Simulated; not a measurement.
Property card for NaCuSe

NaCuSe:
```xyz
6
Lattice="4.0994 0.0000 0.0000 0.0000 4.0994 0.0000 0.0000 0.0000 6.8975" Properties=species:S:1:pos:R:3 pbc="T T T"
Na     2.0497     0.0000     1.1249
Na     0.0000     2.0497     5.7726
Cu     0.0000     0.0000     3.4488
Cu     2.0497     2.0497     3.4488
Se     2.0497     0.0000     4.9779
Se     0.0000     2.0497     1.9196
```

Space group P4/nmm (No. 129); conventional cell a = 4.0994 Å, b = 4.0994 Å, c = 6.8975 Å, α = 90.00°, β = 90.00°, γ = 90.00°.

Method: plane-wave PAW PBE. Geometry: relaxed at this level of theory. Other levels are named where they apply.

### Cell and energy

```json
{
  "volume_per_atom": "19.32 Å³",
  "density": "4.74 g/cm³",
  "Formation energy from the elements (no fitted shifts)": "-0.59 eV/atom"
}
```

### Electronic structure

```json
{
 "electronic_character": "no gap, with almost no states at the Fermi level (zero-gap or semimetallic)",
 "Density of states at the Fermi level": "0.01 states/eV per atom (mean over ±0.08 eV)",
 "HSE06 gap on the PBE cell": "1.15 eV (a hybrid on a coarse mesh can open a false gap in a semimetal)",
 "Gap with spin–orbit coupling": "none (metallic)"
}
```

### Mechanics

```json
{
  "Bulk modulus (Birch–Murnaghan fit)": "394 kbar",
  "Pressure derivative B′": "6.0"
}
```

### Phonons

```json
{
  "highest_zone_centre_frequency": "174 cm⁻¹",
  "zone_centre_stability": "no imaginary mode at Γ"
}
```

### Charges

```json
{
 "bader_charges": "Na +0.82, Cu +0.25, Se -1.07 e"
}
```

The first step of the workflow began from a Materials Project structure, measured or hypothetical; the Crystallography Open Database files this formula in space group No. 129, but the cells were not matched. Whether it is the stable phase at ambient conditions was not checked. Symmetry was held in the PBE relaxation. The run is not spin-polarised. As this level gives no gap, phonon frequencies hold no LO–TO term and depend on the k-mesh and smearing (Fermi–Dirac, 0.1 eV here). The references are the lowest solids computed at this level, not always the standard phases. Scalar-relativistic: spin–orbit coupling is off unless named, which matters more the heavier the elements.

Potentials: the later of the program's two PAW sets.
